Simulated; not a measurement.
MgAl3N3O (Pm), relaxed with PBE (plane waves, PAW): a = 5.0858 Å, b = 3.1721 Å, c = 5.5308 Å, α = γ = 90.00°, β = 90.10°.

| Item | Value |
|---|---|
| gap (eV) | 1.77 |
| ΔH_f (eV/atom) | -1.50 |
| B₀ by P(V) fit (GPa) | 157 |
| electron conductivity mass (mₑ) | 0.28 |

The same phase is relaxed and computed with r²SCAN in the same code. What are the cell and these values now?

a = 5.040 Å, b = 3.147 Å, c = 5.482 Å, α = 90.00°, β = 90.11°, γ = 90.00°.

- gap (eV) = 2.48
- ΔH_f (eV/atom) = -1.74
- B₀ by P(V) fit (GPa) = 172
- electron conductivity mass (mₑ) = 0.31

Typed or built starts, not in the databases checked: MgAl3N3O, Pm (Pearson symbol mP8). All cells were relaxed under the symmetry of their starts (and spin orders); stability against distortions was not tested throughout.

Potentials: the earlier of the program's two PAW sets.

The program is a plane-wave DFT code.

Formation energies count from the lowest solids of the elements computed at the same level, not from gases.
